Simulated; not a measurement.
Given:

TiNi:
```
CELL_PARAMETERS angstrom
      1.44044    -4.64584     0.00000
      1.44044     4.64584     0.00000
      0.00000     0.00000     3.96960
ATOMIC_POSITIONS crystal
  Ti 0.85692 0.14308 0.75000
  Ti 0.14308 0.85692 0.25000
  Ni 0.58492 0.41508 0.75000
  Ni 0.41508 0.58492 0.25000
```

This is the PBEsol-relaxed structure.

**Question.** All from PBEsol (plane waves, PAW), unless another level is named. Predict the formation energy from the elements (no fitted shifts).

**Answer.** -0.41 eV/atom.

**Question.** Give the density of states at the Fermi level.

**Answer.** 0.43 states/eV per atom (mean over ±0.08 eV).

Space group Cmcm. The start of the workflow was typed in or built on a structure type; neither database checked (COD, Materials Project) lists it. COD files the formula under space group No. 11, 147, so this cell is another polymorph or a model. Whether it is the stable phase at ambient conditions was not checked. The PBEsol relaxation kept the symmetry of its start; its stability against distortions is not shown here. The workflow began spin-polarised and lost its moments. The references are the lowest solids computed at this level, not always the standard phases.

Potentials: the earlier of the program's two PAW sets. The files were generated under PBE; for other functionals the program regenerates the frozen cores, and for LDA and PBEsol the local potential too.
